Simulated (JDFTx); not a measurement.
An input for a modified build of JDFTx (HfH2(110), linear PCM (GLSSA13), water, 1 M NaF; bohr, hartree) and the course of its log:

```
lattice \
  6.1498455205 -0.8074366227 0.0000000000 \
  0.0000000000 6.0966093844 0.0000000000 \
  0.0000000000 0.0000000000 44.0306187038
coords-type Lattice
ion H 0.0000000000 0.5000000000 -0.1501449082 0
ion H 0.5000000000 0.0000000000 -0.1501449082 0
ion H 0.5000000000 0.0000000000 -0.0525233150 0
ion H 0.0000000000 0.5000000000 -0.0525233150 0
ion H 0.0000000000 0.5000000000 0.0525233150 0
ion H 0.5000000000 0.0000000000 0.0525233150 0
ion H 0.5000000000 0.0000000000 0.1501449082 0
ion H 0.0000000000 0.5000000000 0.1501449082 0
ion Hf 0.5000000000 0.5000000000 -0.1050466300 0
ion Hf 0.0000000000 0.0000000000 0.0000000000 0
ion Hf 0.5000000000 0.5000000000 0.1050466300 0
ion-species pseudo/h_pbe_v1.4.upf
ion-species pseudo/hf_pbe_v1.upf
elec-cutoff 20 100
elec-ex-corr gga-PBE
coulomb-interaction Slab 001
coulomb-truncation-embed 0 0 0
kpoint-folding 6 6 1
elec-smearing Fermi 0.01
elec-n-bands 37
target-mu -0.198079
electronic-scf nIterations 100 energyDiffThreshold 1e-07
fluid LinearPCM
pcm-variant GLSSA13
fluid-solvent H2O
fluid-cation Na+ 1
fluid-anion F- 1
fluid-minimize nIterations 400 knormThreshold 1e-12
wavefunction read f0.wfns
elec-initial-eigenvals f0.eigenvals
elec-initial-fillings read f0.fillings
fluid-initial-state f0.fluidState
dump-name f0_u4.$VAR
dump End State Ecomponents EigStats BandEigs Forces ElecDensity IonicPositions Fillings Kpoints Dtot FluidDebug BoundCharge FluidDensity
```

```
[one cycle in 5 is shown, and the last three; fluid-solver lines are left out]
	FillingsUpdate:  mu: -0.198079000  nElectrons: 42.827800
SCF: Cycle:  0   G: -144.956443674332576   dG: +4.910e-01   |Residual|: 5.724e-02   |deigs|: 4.781e-06
	FillingsUpdate:  mu: -0.198079000  nElectrons: 43.826019
SCF: Cycle:  5   G: -145.446798264949422   dG: -2.623e-03   |Residual|: 5.198e-03   |deigs|: 1.382e-03
	FillingsUpdate:  mu: -0.198079000  nElectrons: 43.715008
SCF: Cycle: 10   G: -145.445338562140705   dG: +1.534e-03   |Residual|: 5.792e-03   |deigs|: 1.601e-03
	FillingsUpdate:  mu: -0.198079000  nElectrons: 43.617618
SCF: Cycle: 15   G: -145.443405607762827   dG: +6.612e-03   |Residual|: 7.914e-03   |deigs|: 3.411e-03
	FillingsUpdate:  mu: -0.198079000  nElectrons: 43.090087
SCF: Cycle: 20   G: -145.284665574429908   dG: +3.518e-02   |Residual|: 3.105e-02   |deigs|: 1.172e-03
	FillingsUpdate:  mu: -0.198079000  nElectrons: 43.613673
SCF: Cycle: 25   G: -145.449894423711669   dG: +1.803e-03   |Residual|: 3.658e-03   |deigs|: 2.761e-03
	FillingsUpdate:  mu: -0.198079000  nElectrons: 43.689522
SCF: Cycle: 30   G: -145.449784505083727   dG: -1.460e-05   |Residual|: 2.666e-03   |deigs|: 4.060e-04
	FillingsUpdate:  mu: -0.198079000  nElectrons: 43.686411
SCF: Cycle: 35   G: -145.448706411689500   dG: +9.868e-04   |Residual|: 2.805e-03   |deigs|: 8.989e-04
	FillingsUpdate:  mu: -0.198079000  nElectrons: 43.634915
SCF: Cycle: 40   G: -145.449331090118619   dG: +3.755e-05   |Residual|: 5.873e-04   |deigs|: 2.783e-04
	FillingsUpdate:  mu: -0.198079000  nElectrons: 43.628753
SCF: Cycle: 45   G: -145.449269544904126   dG: -4.245e-05   |Residual|: 5.843e-04   |deigs|: 1.870e-04
	FillingsUpdate:  mu: -0.198079000  nElectrons: 43.630756
SCF: Cycle: 50   G: -145.449262083001116   dG: -2.974e-05   |Residual|: 6.660e-04   |deigs|: 4.977e-04
	FillingsUpdate:  mu: -0.198079000  nElectrons: 43.617349
SCF: Cycle: 55   G: -145.449294906012284   dG: -3.769e-05   |Residual|: 2.726e-04   |deigs|: 1.750e-04
	FillingsUpdate:  mu: -0.198079000  nElectrons: 43.632350
SCF: Cycle: 60   G: -145.449334642332133   dG: +1.859e-06   |Residual|: 7.146e-04   |deigs|: 8.638e-05
	FillingsUpdate:  mu: -0.198079000  nElectrons: 43.617669
SCF: Cycle: 65   G: -145.449233772250096   dG: +1.521e-05   |Residual|: 3.981e-04   |deigs|: 4.085e-04
	FillingsUpdate:  mu: -0.198079000  nElectrons: 43.597191
SCF: Cycle: 70   G: -145.449152912200958   dG: +7.417e-06   |Residual|: 3.004e-04   |deigs|: 7.073e-05
	FillingsUpdate:  mu: -0.198079000  nElectrons: 43.581468
SCF: Cycle: 75   G: -145.449048996495748   dG: +9.401e-05   |Residual|: 6.411e-04   |deigs|: 4.675e-04
	FillingsUpdate:  mu: -0.198079000  nElectrons: 43.608211
SCF: Cycle: 80   G: -145.449212719142963   dG: -2.809e-05   |Residual|: 1.816e-04   |deigs|: 2.374e-04
	FillingsUpdate:  mu: -0.198079000  nElectrons: 43.611512
SCF: Cycle: 85   G: -145.449228446904499   dG: +9.099e-06   |Residual|: 2.994e-04   |deigs|: 3.850e-05
	FillingsUpdate:  mu: -0.198079000  nElectrons: 43.619098
SCF: Cycle: 90   G: -145.449290914191067   dG: -1.677e-05   |Residual|: 2.845e-04   |deigs|: 1.195e-04
	FillingsUpdate:  mu: -0.198079000  nElectrons: 43.603589
SCF: Cycle: 95   G: -145.449199523258415   dG: -1.383e-05   |Residual|: 3.324e-04   |deigs|: 1.578e-04
	FillingsUpdate:  mu: -0.198079000  nElectrons: 43.601623
SCF: Cycle: 97   G: -145.449187583335231   dG: -1.962e-05   |Residual|: 4.016e-04   |deigs|: 1.515e-04
	FillingsUpdate:  mu: -0.198079000  nElectrons: 43.594090
SCF: Cycle: 98   G: -145.449139054981174   dG: +4.853e-05   |Residual|: 4.764e-04   |deigs|: 2.831e-04
	FillingsUpdate:  mu: -0.198079000  nElectrons: 43.592574
SCF: Cycle: 99   G: -145.449122476337834   dG: +1.658e-05   |Residual|: 6.098e-04   |deigs|: 7.627e-05
SCF: None of the convergence criteria satisfied after 100 iterations.
IonicMinimize: Iter:   0  G: -145.449122476337834  |grad|_K:  0.000e+00
IonicMinimize: Converged (|grad|_K<1.000000e-04).
```

This run gave no converged result. The electronic loop ended without meeting its threshold, so the last energy, electron count and forces aren't results.
